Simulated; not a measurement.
CdS:
```xyz
2
Lattice="0.0000 2.9389 2.9389 2.9389 0.0000 2.9389 2.9389 2.9389 0.0000" Properties=species:S:1:pos:R:3 pbc="T T T"
S      4.4084     4.4084     4.4084
Cd     0.0000     0.0000     0.0000
```

This is the r²SCAN-relaxed structure.

**Question.** All from r²SCAN (plane waves, PAW), unless another level is named. Estimate the Bader charges.

**Answer.** S -0.94, Cd +0.94 e.

Space group F-43m (zinc blende). Symmetry was held in the r²SCAN relaxation.

Potentials: the later of the program's two PAW sets.
